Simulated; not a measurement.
With plane-wave PAW PBEsol, WO in the cubic phase (Pm-3m; W on 3c, O on 3d) relaxes to a = 4.100 Å. W has 4 nearest neighbours from 2.05 Å (square planar); O has 4 nearest neighbours from 2.05 Å (square planar). Against the elements it lies at -1.09 eV/atom, with no fitted shifts.

Electronic character: metallic (no gap). Gap from PBEsol with spin–orbit coupling: none (metallic). The magnetic state found is non-magnetic (starting moments vanished).

An equation-of-state fit gives a bulk modulus of 328 GPa. The relaxed-ion elastic constants in GPa are C11 = 607, C12 = 190, C44 = 87.7. The elastic constants imply a Debye temperature near 436 K. The highest mode at Γ lies at 478 cm^-1.

The start of the workflow was typed in or built on a structure type; neither database checked (COD, Materials Project) lists it. Its standing as an ambient phase is unchecked. The PBEsol relaxation kept the symmetry of its start; whether a distortion lowers the energy is not shown. The workflow began spin-polarised and lost its moments. No Hubbard U is applied. As this level gives no gap, shear constants depend on the k-mesh and smearing (Fermi–Dirac, 0.1 eV here). As this level gives no gap, phonon frequencies hold no LO–TO term and depend on the k-mesh and smearing (Fermi–Dirac, 0.1 eV here). The references are the lowest solids computed at this level, not always the standard phases (solids in place of the gases). Scalar-relativistic: spin–orbit coupling is off unless named, which matters more the heavier the elements.

Potentials: the earlier of the program's two PAW sets. The files were generated under PBE; for other functionals the program regenerates the frozen cores, and for LDA and PBEsol the local potential too.
